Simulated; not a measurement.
Given:

Cu$_{2}$Se:
```yaml
crystal:
  lattice:
    - [0.00000, 2.90181, 2.90181]
    - [2.90181, 0.00000, 2.90181]
    - [2.90181, 2.90181, 0.00000]
  atoms:
    - { symbol: Cu, position: [0.75000, 0.75000, 0.75000] }
    - { symbol: Cu, position: [0.50000, 0.50000, 0.50000] }
    - { symbol: Se, position: [0.00000, 0.00000, 0.00000] }
```

This is the PBE-relaxed structure.

### Question
All from PBE (plane waves, PAW), unless another level is named. Give the electronic character.

### Answer
metallic (no gap).

### Question
And the density of states at the Fermi level?

### Answer
0.06 states/eV per atom (mean over ±0.08 eV).

### Question
What about the formation energy from the elements (no fitted shifts)?

### Answer
0.042 eV/atom.

Space group F-43m. The workflow started from an entry of the Crystallography Open Database (COD). Its standing as an ambient phase is unchecked. The PBE relaxation kept the symmetry of its start; its stability against distortions is not shown here. The run is not spin-polarised. The references are the lowest solids computed at this level, not always the standard phases. Spin–orbit coupling is left out wherever it is not named.

Potentials: the later of the program's two PAW sets.
